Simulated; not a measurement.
TaAs:
```
CELL_PARAMETERS angstrom
      3.39716     0.00000     0.00000
     -1.69858     2.94203     0.00000
      0.00000     0.00000     3.44122
ATOMIC_POSITIONS crystal
  Ta 0.00000 0.00000 0.00000
  As 0.66667 0.33333 0.50000
```

Relaxed with HSE06. Special points in fractions of this cell's reciprocal vectors: Γ (0.000, 0.000, 0.000); M (0.500, 0.000, 0.000); K (0.333, 0.333, 0.000); A (0.000, 0.000, 0.500); L (0.500, 0.000, 0.500); H (0.333, 0.333, 0.500).

Q: List the band energies nearest the Fermi level at these points for DFT-HSE06 with PAW potentials.

A: In eV from the Fermi level; about four levels below and three above (degenerate sets whole), none deeper than 8.9 eV; points with the same levels are listed once.

```csv
k,below,above
Γ,-3.58 -2.77 -2.77 -1.24,2.07 2.07 4.75
M,-7.99 -3.77 -3.01 -1.20,1.33 3.62 4.06
K,-7.26 -5.51 -3.59 -0.08,1.13 1.84 2.08
A,-1.82 -1.82 -0.39 -0.39,2.57 4.13 4.13
L,-6.44 -5.77 -4.01 -1.39,3.53 3.59 4.37
H,-6.76 -5.91 -3.81 -1.06,2.91 3.70 4.73
```

Space group P-6m2. A made-up cell: these elements were put on the sites of a structure type; neither database checked (COD, Materials Project) lists it. It is not the phase usual at ambient conditions (space group No. 109). The HSE06 relaxation kept the symmetry of its start; whether a distortion lowers the energy is not shown. The run is not spin-polarised. The hybrid run found no gap, on a coarse k-mesh. Spin–orbit coupling is left out wherever it is not named.

Potentials: the later of the program's two PAW sets.
